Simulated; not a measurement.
The relaxed structure here is a generated cell of SnTe: the first start was made by a random draw of sites in a space group, and the end was not matched to a known phase here, so it may be hypothetical. Known forms of SnTe include space group No. 225.

A relaxed structure of SnTe. Space group P-6m2 (No. 187), AFLOW prototype AB_hP2_187_d_a (B_h, as in WC). The numbers are results of PBE (plane waves to 420 eV, PAW, scalar-relativistic), not measurements.

```cif
data_SnTe
_chemical_formula_sum 'Sn1 Te1'
_space_group_name_H-M_alt 'P-6m2'
_space_group_IT_number 187
_space_group_name_Hall 'P -6 2'
_cell_length_a 4.27330
_cell_length_b 4.27330
_cell_length_c 4.16592
_cell_angle_alpha 90.000
_cell_angle_beta 90.000
_cell_angle_gamma 120.000
loop_
_atom_site_label
_atom_site_type_symbol
_atom_site_symmetry_multiplicity
_atom_site_Wyckoff_symbol
_atom_site_fract_x
_atom_site_fract_y
_atom_site_fract_z
_atom_site_occupancy
Sn1 Sn 1 f 0.66667 0.33333 0.50000 1
Te1 Te 1 a 0.00000 0.00000 0.00000 1
```

| Property | Value |
|---|---|
| Volume per atom | 32.94 Å³ |
| Band gap | zero (metallic) |
| Density of states at the Fermi level | about 0.45 states/eV/atom (0.05 eV Fermi–Dirac broadening, 13×13×11 k-mesh) |
| Shortest distances | Sn–Te 3.23 Å |
| k-mesh | 13×13×11 |

The run was made without spin polarisation.

The run could not lose the symmetry of its start: the end is stationary, and may be a saddle point rather than a minimum.
